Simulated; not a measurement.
Conduction electrons in ZnRh (Pm-3m)

```
Zn Rh
1.0
     2.97338    0.00000    0.00000
     0.00000    2.97338    0.00000
     0.00000    0.00000    2.97338
Zn Rh
1 1
Direct
  0.50000 0.50000 0.50000
  0.00000 0.00000 0.00000
```

The conventional cell has a = 2.973 Å, b = 2.973 Å, c = 2.973 Å, α = 90.00°, β = 90.00°, γ = 90.00°. Around Zn (atom 1) lie 8 Rh at 2.58 Å. Rh (atom 2) has 8 Zn at 2.58 Å as nearest neighbours.

Unless marked otherwise, the numbers come from PBEsol, all-electron LAPW, with spin-orbit coupling. k mesh 12×12×12, fine mesh 14×14×14, Fermi-Dirac smearing of 0.080 eV, basis error target 1 meV/atom. The cell was relaxed by PAW under this functional. This phase needn't be the one found at ambient conditions.

Levels and slopes are solved on a 14×14×14 mesh, and each state is taken as quadratic over its cell.

Problem. What is the density of states at the Fermi level, and which bare Sommerfeld coefficient follows?

Solution. N(E_F) = 0.554 states/eV/atom (both spins), so γ = (π²/3) k_B² N(E_F) = 1.31 mJ/(mol-atom K²) without electron-phonon or spin-fluctuation enhancement.

Problem. What Drude plasma energy and σ/τ do the band velocities give?

Solution. (ħω_p,α)² = (e²/ε₀VN_k) Σ_nkσ (∂E/∂k_α)² δ(E − E_F) gives ħω_p = (7.03, 7.03, 7.03) eV along x, y, z, and σ/τ = ε₀ω_p² = 10.1×10²⁰ Ω⁻¹m⁻¹s⁻¹ along x. Weighted by the density of states, the mean Fermi speed is 0.603×10⁶ m/s; the surface has an area of 20.8 Å⁻² for each spin direction.

Problem. Which bands cross the Fermi level, and what do they carry?

Solution. 

```
band  filled part  N (states/eV/cell)  speed (10⁶ m/s)  5th to 95th percentile  area (Å⁻²)        filling
   1         0.98              0.0458            0.599            0.54 to 0.67        1.71    nearly full
   2         0.98              0.0458            0.599            0.54 to 0.67        1.71    nearly full
   3         0.87               0.203            0.574            0.46 to 0.78        7.23  partly filled
   4         0.87               0.203            0.574            0.46 to 0.78        7.23  partly filled
   5         0.65               0.306            0.622            0.08 to 1.04        11.8  partly filled
   6         0.65               0.306            0.622            0.08 to 1.04        11.8  partly filled
```

Problem. Map the plane k₃ = 0 of the mesh: how many bands lie under the Fermi level at each point, counted from the least on the plane?

Solution. k₁ runs to the right and k₂ upwards, each from −½ to ½ with 0 in the middle (the axes needn't be at right angles):
```
22222222222222
22222222222222
22222222222222
22222222222222
22222222222222
22222200022222
22222200022222
22222200022222
22222222222222
22222222222222
22222222222222
22222222222222
22222222222222
22222222222222
```

Problem. What does PAW give for the same cell?

Solution. N(E_F) = 0.554 states/eV/atom and ħω_p,x = 7.03 eV.

Problem. And without spin-orbit coupling?

Solution. N(E_F) = 0.509 states/eV/atom and ħω_p,x = 7.27 eV, on a 20×20×20 mesh.

Caveats: these sums move with the mesh, by several per cent and more for small sheets; the frozen-core PAW files of the compared runs were fitted under PBE, their cores solved anew for this functional.

Wall-clock times with 2 atoms in the input: PBEsol band structure with spin-orbit coupling (2 runs), 49 s to 8.5 min each; PBEsol band structure, 5.1 min. They ran on one thread of Arm Neoverse V1. Launch command: `dft run input.yaml --threads 1 --pin off --max-ram 3072MiB --backend cpu --events-out ev --progress --plain --runs-dir out`. This isn't a like-for-like benchmark. The hosts were shared with other jobs. The program was a development build.
